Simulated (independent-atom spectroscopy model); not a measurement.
**X-ray reflectivity of Pd / Si**

Model calculation of the specular X-ray reflectivity by Parratt recursion with Névot-Croce roughness and Henke factors; no beam divergence or background; θ is the grazing angle of incidence, not 2θ. Photon energy 6930.3 eV; layers from the top.

```
layer  density (g/cm³)  thickness (nm)  roughness of its top (nm)
   Pd            10.71            25.8                       0.27
   Si             2.33       substrate                       0.59
```

```
θ (°)  log₁₀ R
 0.09    -0.02
 0.13    -0.03
 0.17    -0.03
 0.21    -0.04
 0.25    -0.05
 0.29    -0.07
 0.33    -0.08
 0.37    -0.10
 0.41    -0.13
 0.45    -0.17
 0.49    -0.26
 0.53    -0.54
 0.57    -0.80
 0.61    -0.98
 0.65    -1.49
 0.69    -1.30
 0.73    -1.37
 0.77    -1.90
 0.81    -1.95
 0.85    -1.68
 0.89    -1.83
 0.93    -2.38
 0.97    -2.39
 1.01    -2.07
 1.05    -2.13
 1.09    -2.57
 1.13    -2.89
 1.17    -2.47
 1.21    -2.39
 1.25    -2.64
 1.29    -3.17
 1.33    -2.97
 1.37    -2.69
 1.41    -2.75
 1.45    -3.12
 1.49    -3.46
 1.53    -3.10
 1.57    -2.95
 1.61    -3.10
 1.65    -3.52
 1.69    -3.59
 1.73    -3.28
 1.77    -3.22
 1.81    -3.43
 1.85    -3.82
 1.89    -3.72
 1.93    -3.48
 1.97    -3.48
 2.01    -3.73
 2.05    -4.03
```

The reflectivity stays below one half from 0.53° on. Away from its ends the grid shows 8 minima deeper than 0.02 in log₁₀ R, and log₁₀ R is -4.0 at 2.05°.
